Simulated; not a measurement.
LuAu₃ (AuCu3-type structure)

Level of theory: DFT, PBE, scalar-relativistic, no spin polarisation; plane waves to 420 eV with PAW datasets, 8×8×8 k-mesh, Gaussian smearing of 0.05 eV. The datasets are the program's generated set soft_2.

```
Lu Au
1.0
     4.30509    0.00000    0.00000
     0.00000    4.30509    0.00000
     0.00000    0.00000    4.30509
Lu Au
1 3
Direct
  0.00000 0.00000 0.00000
  0.00000 0.50000 0.50000
  0.50000 0.50000 0.00000
  0.50000 0.00000 0.50000
```

The cell came from substitution into a structure type; no database entry of this phase was matched, which doesn't show that none exists.

The cell above was scaled in volume, its shape and atoms being fixed by the lattice's symmetry. Energies are counted from the cell above.

```tsv
V (Å³/atom)	ΔE (meV/atom)	P from the stress (GPa)
18.850	22.58	7.01
19.149	11.56	4.84
19.548	2.80	2.27
19.947	0.00	0.01
20.346	2.49	-2.00
20.745	9.71	-3.78
21.344	28.25	-6.07
21.942	54.58	-7.95
```

Question: Do the energies and the pressures agree? Compare −ΔE/ΔV between neighbouring points (1 meV/Å³ = 0.1602 GPa) with the mean of their pressures.

Answer: 
```
interval (Å³/atom)  −ΔE/ΔV (GPa)  mean P (GPa)
    18.85 to 19.15           5.9           5.9
    19.15 to 19.55           3.5           3.6
    19.55 to 19.95           1.1           1.1
    19.95 to 20.35          -1.0          -1.0
    20.35 to 20.75          -2.9          -2.9
    20.75 to 21.34          -5.0          -4.9
    21.34 to 21.94          -7.1          -7.0
```
They differ by 0.04 GPa at most.

Question: What do the two routes give for V0, B0 and B0′?

Answer: A third-order Birch–Murnaghan fit of the energies: V0 = 19.95 Å³/atom, B0 = 106 GPa, B0′ = 5.0. A polynomial of P in ln V, with B = −dP/d ln V at P = 0: V0 = 19.95 Å³/atom, B0 = 107 GPa, B0′ = 5.2.

B0·V0 = 106.5 GPa × 19.95 Å³ = 13.26 eV/atom sets the scale: near the minimum ΔE ≈ ½ B0 V0 x², with x = V/V0 − 1, and a pressure of 1.1 GPa squeezes the volume by about 1 %. At the ends of the curve: x = −5.5 % predicts 20.2 meV/atom and the run gives 22.6; x = +10.0 % predicts 66.1 meV/atom and the run gives 54.6. Compression costs more and expansion less than the parabola says, since the crystal stiffens as it shrinks; B0′ measures that.

Scalar-relativistic only: spin–orbit splittings of the heavy atoms' levels are missing. The run is a metal.

Timing: 8 of the runs behind this (PBE single point; inputs of 4 atoms) needed 3.3 to 25 s of wall time each (median 3.5 s), on 2 threads of Arm Neoverse V2. Launch command: `dft run input.yaml --threads 2 --pin off --max-ram 2662MiB --backend cpu --events-out ev --progress --plain --runs-dir out`. The hosts were shared, and the program was a development build.
